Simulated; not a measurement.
CaF2 (fluorite, Fm-3m), a = 5.511 Å, b = 5.511 Å, c = 5.511 Å, α = 90.00°, β = 90.00°, γ = 90.00°; the cell used has 3 atoms.

A property workflow with DFT-PBE with PAW potentials, all on one shared machine, so costs are rough. They are CPU times relative to one bare SCF run on the 9×9×9 mesh.

```csv
step,"k-mesh, cutoff",relative cost
first relaxation (coarse mesh),"8×8×8, 420 eV",3
final relaxation,"9×9×9, 420 eV",4
"SCF, bands and DOS","9×9×9 (DOS: 13×13×13), 420 eV",[?]
effective masses,"9×9×9, 420 eV",[?]
six volumes for the equation of state,"9×9×9, 420 eV",6
```

Task: Estimate the withheld costs.

Result: 
- SCF, bands and DOS, relative cost: 6
- effective masses, relative cost: 2

The PBE relaxation kept the symmetry of its start.

Potentials: the later of the program's two PAW sets.
